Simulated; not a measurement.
The relaxed structure here is a generated cell of SiRu3: the first start was made by placing the elements on the sites of a structure type, and the end was not matched to a known phase here, so it may be hypothetical.

The end point of a relaxation of SiRu$_{3}$. Space group Fm-3m (No. 225), AFLOW prototype AB3_cF16_225_a_bc (D0_3, as in BiF3). Calculation: r2SCAN (plane waves to 500 eV, PAW, scalar-relativistic).

```xyz
4
Lattice="0.0000 2.9864 2.9864 2.9864 0.0000 2.9864 2.9864 2.9864 0.0000" Properties=species:S:1:pos:R:3 pbc="T T T"
Si     0.0000     0.0000     0.0000
Ru     2.9864     2.9864     2.9864
Ru     1.4932     1.4932     1.4932
Ru     4.4797     4.4797     4.4797
```

```json
{
 "volume_per_atom": "13.32 Å³",
 "band_gap": "zero (metallic)",
 "Density of states at the Fermi level": "about 1.6 states/eV/atom (0.05 eV Fermi–Dirac broadening, 14×14×14 k-mesh)",
 "shortest_distances": "Ru–Ru 2.59 Å; Ru–Si 2.59 Å",
 "k-mesh": "14×14×14"
}
```

Band energies at high-symmetry points (eV from the Fermi level; labels of this space group; no spin-orbit coupling), from −5 eV up to 4.0 eV:

| point | energies |
|---|---|
| Γ | -3.56 -3.56 -3.56 -0.61 -0.61 -0.61 0.15 0.15 0.41 0.41 2.30 |
| X | -4.90 -4.42 -4.42 -4.22 -3.82 -3.82 -2.45 -1.27 -1.27 -1.03 -0.48 -0.25 0.31 0.59 0.59 1.07 |
| U | -4.94 -4.58 -3.88 -3.59 -3.40 -2.34 -2.16 -2.08 -1.11 -0.71 0.11 0.68 0.84 1.17 1.28 |
| K | -4.94 -4.58 -3.88 -3.59 -3.40 -2.34 -2.16 -2.08 -1.11 -0.71 0.11 0.68 0.84 1.17 1.28 |
| L | -4.45 -4.45 -4.44 -3.37 -3.37 -2.68 -2.68 -2.20 -0.09 -0.09 0.02 0.02 0.55 |
| W | -4.43 -4.14 -3.82 -3.82 -3.24 -3.24 -2.00 -1.82 -0.84 -0.47 -0.26 -0.26 1.00 1.00 1.43 |

The calculation was not spin-polarised, so a magnetic state was not tried.

The run could not lose the symmetry of its start, so the end can be a saddle point.

All atoms sit on sites fixed by symmetry, so only the cell could relax.
